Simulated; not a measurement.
**Mn3ZnNi, settings compared**

Launch command:

```bash
dft run input.yaml --threads 1 --pin off --max-ram 2560MiB --backend cpu --events-out ev --progress --plain --runs-dir out
```

The input file (plane waves):

```yaml
crystal:
  lattice:
    - [3.989246, 0.0, 0.0]
    - [0.0, 3.989246, 0.0]
    - [0.0, 0.0, 3.989246]
  atoms:
    - { symbol: Mn, position: [0.0, 0.5, 0.5] }
    - { symbol: Mn, position: [0.5, 0.0, 0.5] }
    - { symbol: Mn, position: [0.5, 0.5, 0.0] }
    - { symbol: Zn, position: [0.0, 0.0, 0.0] }
    - { symbol: Ni, position: [0.5, 0.5, 0.5] }
  symmetry: { tolerance: 0.0003 }
kpoints:
  mp_grid: { grid: [5, 5, 5], shift: [0, 0, 0] }
magnetization:
  spin_polarized: false
scf:
  occupations: { method: fermi_dirac }
hamiltonian:
  pseudopotentials: { kind: paw }
  xc: pbe
basis:
  ecutwfc: 420
output:
  forces: true
  stress: true
  eigenvalues: true
  write_density: true
  write_potential: true
  elf: true
  volumetric_format: npy
```

Origin of the cell: a known structure type with other elements, at an estimated volume, so it need not be a known compound.

The smearing width isn't typed, so it takes its default of 0.1 eV.

Output of this run (shortened):

```
Pseudopotentials: kind: paw
Pseudopotential: Mn, paw, valence charge 15, recommended cutoff 420 eV (normal), Mn.paw
Pseudopotential: Zn, paw, valence charge 12, recommended cutoff 420 eV (normal), Zn.paw
Pseudopotential: Ni, paw, valence charge 18, recommended cutoff 420 eV (normal), Ni.paw
Functional definition: PBE
  exchange = pbe_x(kappa = kappa, mu = beta*pi^2/3)
  correlation = pbe_c(beta = beta)
Crystal: 5 atoms, lattice volume = 63.485 Å³
Basis set: ecut = 420 eV, 1237 PW (Γ), exchange–correlation on 54×54×54 points (8 copies of the dense FFT grid, shifted against one another)
Bands: 45, of which v1, the nominal top of the filled ones, is band 38 counted from 1 (37 counted from 0)
Symmetry: 48 space group operations
Space group: Pm-3m (ITA 221), of the structure as read, at distance tolerance 1.2e-3 Å
[… 7 lines left out …]
Initial density: superposition of atomic densities (neutral atoms: chi_scale 0, normalization atom), corrected by the library's trained network
Functional: x = pbe(κ = 0.804, μ = 0.219515), c = pbe(β = 0.066725)
SCF iter   1: F=—  HF=-20847.389933 eV  Δρ=3.37e-2  dr2=4.84e-1
SCF iter   2: F=—  HF=-20847.352790 eV  Δρ=5.70e-3  dr2=1.08e-2
SCF iter   3: F=—  HF=-20847.351068 eV  Δρ=3.44e-3  dr2=8.79e-3
SCF iter   4: F=—  HF=-20847.350293 eV  Δρ=7.91e-4  dr2=2.66e-4
SCF iter   5: F=—  HF=-20847.350329 eV  Δρ=5.50e-4  dr2=1.29e-4
SCF iter   6: F=—  HF=-20847.350296 eV  Δρ=2.13e-4  dr2=1.45e-5
SCF iter   7: F=—  HF=-20847.350280 eV  Δρ=7.63e-5  dr2=2.73e-6
SCF iter   8: F=—  HF=-20847.350281 eV  Δρ=1.91e-5  dr2=2.22e-7
SCF iter   9: F=-20847.350281 eV  HF=-20847.350281 eV  Δρ=6.52e-6  dr2=2.14e-8
SCF 1 converged in 9 iterations: F = -20847.350281 eV  dr2 = 2.14e-8
SCF converged after 9 iterations
Free energy (F): -20847.350281 eV
Harris-Foulkes:  -20847.350281 eV  (|F-HF|=7.71e-9)
Internal energy: -20846.965984 eV  (E = F + TS)
E sigma→0 (E₀):  -20847.158132 eV
Entropy (-TS):   -0.384297 eV (-76.859 meV/atom)
Fermi energy:    15.941776 eV
--- Per-component energies (eV) ---
  E_band       = -917.155411
  E_kinetic    = 1346.957394
  E_local      = -12039.921005  (includes V_loc(G=0)·N_el)
  E_nonlocal   = 1969.515084
  E_hartree    = 5108.350730
  E_xc         = -568.409123
  E_vxc        = -605.195395  (∫ρ·V_xc dr)
  E_paw        = -7349.919396  (= ΣΔE_a)
  E_vpaw       = -1805.203395  (= ΣTr[D̂ρ^β])
  E_aug_tail   = 0.000125  (compensation charges beyond the density's cutoff)
  E_ewald      = -9313.539792
  E_smearing   = -0.384297  (= −TS)
  Σ components = -20847.350281   (vs F -20847.350281, Δ=0.00e0)
--- Forces (eV/Å), atoms counted from 1 ---
  atom   1  Mn     0.000000     0.000000     0.000000
  atom   2  Mn     0.000000    -0.000000     0.000000
  atom   3  Mn     0.000000     0.000000     0.000000
  atom   4  Zn    -0.000000     0.000000     0.000000
  atom   5  Ni     0.000000     0.000000    -0.000000
  max |Σ_I F_I| component: 0.0 eV/Å
--- Stress (GPa, compression-positive) ---
       28.886507      -0.000000       0.000000
        0.000000      28.886507       0.000000
       -0.000000       0.000000      28.886507
  P = ⅓ Tr σ = 28.8865 GPa (288.865 kbar)
```

The same input was run again with these changes:

1. `scf.occupations.method` fermi_dirac → tetrahedron_uncorrected; `basis.xc_grid` default → 4; `hamiltonian.dispersion` default → d4
2. `hamiltonian.hubbard` default → { sites: [{ species: Ni, l: d, u_eff: 5.0 }], double_counting: amf }; `basis.ecutwfc` 420 → "25.7 Ry"; `hamiltonian.pseudopotentials` { kind: paw } → { kind: nc }
3. `scf.occupations.method` fermi_dirac → methfessel_paxton; `scf.occupations.width` default → 0.01
4. `scf.n_extra_bands` default → 0; `scf.occupations` { method: fermi_dirac } → { method: fermi_dirac, width: 0.3 }; `scf.max_iter` default → 80

```tsv
run	end	SCF iterations	P (GPa)	max force component (eV/Å)	moment (μB)	ΔE(σ→0) (meV/atom)
base	converged	9	28.89	0.000	–	0
1	converged	12	24.19	0.000	–	–
2	converged	11	-15.89	0.000	–	–
3	converged	10	28.20	0.000	–	0.57
4	input refused	0	–	–	–	–
```

Energies are compared only where functional, datasets, charge and starting cell are the same.

Not properties of the system: run 2 (too coarse or loose: `basis.ecutwfc` = "25.7 Ry").

Caveats of the base run: no spin polarisation, so a magnetic state may lie lower; the given cell is far from equilibrium, with atoms too close or a volume far off; the k mesh is coarse if the cell is a metal.

Run 2: the cutoff lies below the datasets' advice.

The base run ran for 2.7 s on 1 thread of Arm Neoverse V2, on a shared host, peak memory 0.35 GiB, from the program's own first density.
